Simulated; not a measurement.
A starting guess for NbP₂:

```
CELL_PARAMETERS angstrom
      1.57860    -5.58760     0.00000
      1.57860     5.58760     0.00000
      0.00000     0.00000     4.98480
ATOMIC_POSITIONS crystal
  Nb 0.90647 0.09353 0.49907
  Nb 0.09353 0.90647 0.99907
  P  0.56912 0.43088 0.38023
  P  0.43088 0.56912 0.88023
  P  0.29965 0.70035 0.19571
  P  0.70035 0.29965 0.69571
```

Task: What pressure and largest force component does plane-wave PAW r²SCAN find here?

Result: 20.6 GPa and 1.03 eV/Å.

Task: Cell and atoms are relaxed under the start's symmetry. What changes?

Result: The volume grows by 10.7 % and the energy changes by -109 meV/atom; space group Cmc2_1. Structure at the end of this first relaxation, on a coarse k-mesh:
```
CELL_PARAMETERS angstrom
      1.66018    -5.76375     0.00000
      1.66018     5.76375     0.00000
      0.00000     0.00000     5.08763
ATOMIC_POSITIONS crystal
  Nb 0.91012 0.08988 0.50247
  Nb 0.08988 0.91012 0.00247
  P  0.57337 0.42663 0.37890
  P  0.42663 0.57337 0.87890
  P  0.30089 0.69911 0.19364
  P  0.69911 0.30089 0.69364
```

The start of the workflow was typed in or built on a structure type; neither database checked (COD, Materials Project) lists it. Whether it is the stable phase at ambient conditions was not checked. The r²SCAN relaxation kept the symmetry of its start; whether a distortion lowers the energy is not shown. The run is not spin-polarised.

Potentials: the earlier of the program's two PAW sets. The files were generated under PBE; for other functionals the program regenerates the frozen cores, and for LDA and PBEsol the local potential too.
